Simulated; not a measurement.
Method: PBE, scalar-relativistic; no spin polarisation; PAW, 600 eV, Γ-centred 8×8×8 mesh, 0.05 eV Gaussian smearing. The datasets are the program's generated set soft_2.

A compound XPd2 has these computed properties.

```json
{"Space group": "P6/mmm (No. 191)", "Conventional cell": "a = 4.559 Å, b = 4.559 Å, c = 4.618 Å, α = 90.00°, β = 90.00°, γ = 120.00°", "Volume": "27.71 Å³/atom", "Band gap": "zero (metallic)", "Density of states at the Fermi level": "0.22 states/(eV·atom)", "Bader charges": "X 1.26; Pd -0.63 e", "Formation energy from the elements (0 K, uncorrected)": "-0.40 eV/atom", "Bulk modulus (Birch–Murnaghan)": "49 GPa", "Pressure derivative B0′": "3.9"}
```

Sites: X on 1a, Pd on 2d.

Question: Which element is X?
A. Ra
B. Ac
C. Th
D. Fr

Answer: A. X is Ra, so the compound is RaPd2.

This is a trial structure made by placing the elements on a prototype's sites, so it needn't be the stable form.

No spin–orbit coupling, a notable omission for heavy elements.

Wall-clock times with 3 atoms in the input, where recorded: PBE fixed-volume relaxation (7 runs), 52 to 59 s each; PBE single point, 91 s. They ran on 2 threads (processor not recorded). Each time covers all that its run computed. The program was a development build.
